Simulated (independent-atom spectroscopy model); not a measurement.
Model calculation of the refractive index n = 1 − δ + i β from Henke atomic scattering factors, independent atoms; the tables cover 30 eV to 30 keV.

The intended calculation: Ba₂MnO₃, density 5.636 g/cm³, photon energy 524.9 eV.

Problem. This was typed. What does the program do?

```yaml
formula: Ba2MnO3
density: 0.5636   # g/cm3
photon_energy: 524.9   # eV
```

Solution. It runs and returns δ = 1.576e-04, β = 4.393e-05. The density was typed ten times too small, and δ and β scale with it. The sound input gives δ = 1.576e-03 and β = 4.393e-04.
